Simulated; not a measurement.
A bilayer cut from bulk PbI2 (CdI2 type), in the bulk's stacking and in-plane cell, with 15 Å of vacuum. The upper layer (atoms 4 to 6) slides over the lower.

```
CELL_PARAMETERS angstrom
      4.55901     0.00000     0.00000
      2.27951     3.94822     0.00000
      0.00000     0.00000    25.75104
ATOMIC_POSITIONS crystal
  I  0.66667 0.66667 0.29051
  Pb 0.00000 0.00000 0.36426
  I  0.33333 0.33333 0.43777
  I  0.66667 0.66667 0.56223
  Pb 0.00000 0.00000 0.63574
  I  0.33333 0.33333 0.70949
```

In-plane vectors a = (4.559, 0.000) Å, b = (2.280, 3.948) Å, area 18.00 Å². The shift is s times the vector a + b (length 7.896 Å), so s = 1 restores the start. Atoms relax along the normal only. γ = [E(shift) − E(0)] / area.

Level of theory: PBE-D3(BJ) (plane waves to 420 eV, PAW, scalar-relativistic). k mesh 8×8×1 (Γ-centred), Fermi-Dirac smearing 0.05 eV. Energies are extrapolated to zero smearing. PbI2 was relaxed with its symmetry unable to fall. Spin-orbit coupling is left out, though I and Pb are heavy. γ is measured from zero shift.

The scan covers s from 0.000 to 0.917 in 12 points.

Task: At which s is γ highest?

Result: s = 0.667.

Task: Does γ have a local minimum between the ends of the line, and at which s?

Result: s = 0.333.

Task: What is γ at the local minimum s = 0.333?

Result: 5 mJ/m².

Task: Which barrier is met on the easier way from s = 0 (or 1) to s = 0.333?

Result: 21 mJ/m².

Task: By how much does the gap between the layers widen from the lowest to the highest stacking on this line?

Result: 0.9 Å.

(The slope of γ gives the shear force per area between the displaced halves; near zero shift its curvature is an elastic stiffness.)
